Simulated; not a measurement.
Problem. Of these structures of CaS, which has the lowest energy by PBEsol (plane waves to 420 eV, PAW, scalar-relativistic)?
A. Fm-3m, cF8, rock salt type
B. Pm-3m, cP2, CsCl type
C. F-43m, cF8, zinc blende type

Solution. A, Fm-3m, cF8, rock salt type. It is the lowest among the structures calculated here; the others lie 0.346 eV/atom (Pm-3m, cP2, CsCl type); 0.328 eV/atom (F-43m, cF8, zinc blende type) higher.

Problem. Give its cell and sites.

Solution. Space group Fm-3m (No. 225); a = 5.633 Å, b = 5.633 Å, c = 5.633 Å, α = 90.00°, β = 90.00°, γ = 90.00°

| atom | site | symmetry | x | y | z |
|---|---|---|---|---|---|
| S | 4a | m-3m | 0.0000 | 0.0000 | 0.0000 |
| Ca | 4b | m-3m | 0.5000 | 0.5000 | 0.5000 |

 Band gap: 2.16 eV, indirect (valence top at Γ, conduction bottom at X) (no spin-orbit coupling). Density 2.68 g/cm³.

Each run could gain symmetry but not lose that of its start, so entries can be saddle points. From databases, or of a type measured for this composition: Fm-3m, cF8, rock salt type; the others are generated cells (placed on structure types, drawn at random, substituted or restacked) that were not matched to a known phase here. Static energies at zero pressure. No spin polarisation in the result.
